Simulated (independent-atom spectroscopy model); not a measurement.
Model calculation of the angle-resolved photoelectron peak ratio of a uniform film on a substrate, with effective attenuation lengths from TPP-2M inelastic mean free paths (nominal band gaps) corrected for elastic scattering by the single-scattering albedo, Dirac-Hartree-Slater cross sections, magic-angle geometry in the dipole approximation. Angles are from the surface normal. Film CaF₂ (2.87 g/cm³) on GaAs (5.32 g/cm³), photon energy 9251.7 eV, peaks Ca 1s (film) and As 2s (substrate).

Attenuation lengths: 11.2 nm for the film peak in the film, 15.8 nm for the substrate peak in the film and 11.0 nm in the substrate.

Question: The model is R = R∞·[1 − exp(−d/(L_f cos θ))]/exp(−d/(L_s cos θ)), with L_f and L_s the lengths of the film and substrate peaks in the film, and R∞ = 2.695 the ratio of the two bulk signals. How thick is the film?

```tsv
emission angle (°)	film/substrate ratio
0	0.742
10	0.754
20	0.792
30	0.864
40	0.986
45	1.08
50	1.19
55	1.35
```

Answer: d = 2.9 nm. At normal emission 1 − exp(−d/L_f) = 0.229 and exp(−d/L_s) = 0.832, which gives R ≈ 0.742.
